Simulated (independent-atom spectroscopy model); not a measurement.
**X-ray reflectivity of GaN / ZnO / Hf / SrTiO₃**

Model calculation of the specular X-ray reflectivity by Parratt recursion with Névot-Croce roughness and Henke factors; no beam divergence or background; θ is the grazing angle of incidence, not 2θ. Photon energy 8047.8 eV; layers from the top.

```tsv
layer	density (g/cm³)	thickness (nm)	roughness of its top (nm)
GaN	5.35	1.63	0.54
ZnO	5.59	39.9	0.54
Hf	12.6	48.2	0.91
SrTiO₃	5.12	substrate	0.97
```

(θ (°), log₁₀ R): (0.060, 0.00), (0.070, 0.00), (0.080, 0.00), (0.090, -0.01), (0.100, -0.01), (0.110, -0.01), (0.120, -0.01), (0.130, -0.01), (0.140, -0.01), (0.150, -0.01), (0.160, -0.01), (0.170, -0.01), (0.180, -0.01), (0.190, -0.01), (0.200, -0.01), (0.210, -0.02), (0.220, -0.02), (0.230, -0.02), (0.240, -0.02), (0.250, -0.02), (0.260, -0.02), (0.270, -0.03), (0.280, -0.03), (0.290, -0.04), (0.300, -0.04), (0.310, -0.06), (0.320, -0.09), (0.330, -0.23), (0.340, -1.13), (0.350, -0.21), (0.360, -0.25), (0.370, -0.59), (0.380, -0.71), (0.390, -0.32), (0.400, -0.26), (0.410, -0.33), (0.420, -0.57), (0.430, -0.86), (0.440, -0.70), (0.450, -0.61)

The reflectivity stays below one half from 0.41° on. Away from its ends the grid shows 3 minima deeper than 0.02 in log₁₀ R, and log₁₀ R is -0.6 at 0.45°.
